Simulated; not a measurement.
**GaAs in Fm-3m**

```cif
data_As4Ga4
_chemical_formula_sum 'As4 Ga4'
_space_group_name_H-M_alt 'Fm-3m'
_space_group_IT_number 225
_space_group_name_Hall '-F 4 2 3'
_cell_length_a 5.32921
_cell_length_b 5.32921
_cell_length_c 5.32921
_cell_angle_alpha 90.000
_cell_angle_beta 90.000
_cell_angle_gamma 90.000
loop_
_atom_site_label
_atom_site_type_symbol
_atom_site_symmetry_multiplicity
_atom_site_Wyckoff_symbol
_atom_site_fract_x
_atom_site_fract_y
_atom_site_fract_z
_atom_site_occupancy
As1 As 4 a 0.00000 0.00000 0.00000 1
Ga1 Ga 4 b 0.50000 0.50000 0.50000 1
```

Decompose the zone-centre vibrations into irreducible representations and say which are IR or Raman active.

Point group m-3m, 2 atoms in the primitive cell, 6 modes. Γ = 2T1u. Acoustic: T1u. IR active: T1u. Raman active: none. Silent: none. (Labels as in phonopy's character tables, standard setting.)

Cell and atoms are relaxed ones (r2SCAN, not spin-polarised, no dispersion term). The cell is a decorated prototype, which may or may not be a known phase. Worked out with spglib and pymatgen to 0.01 Å.
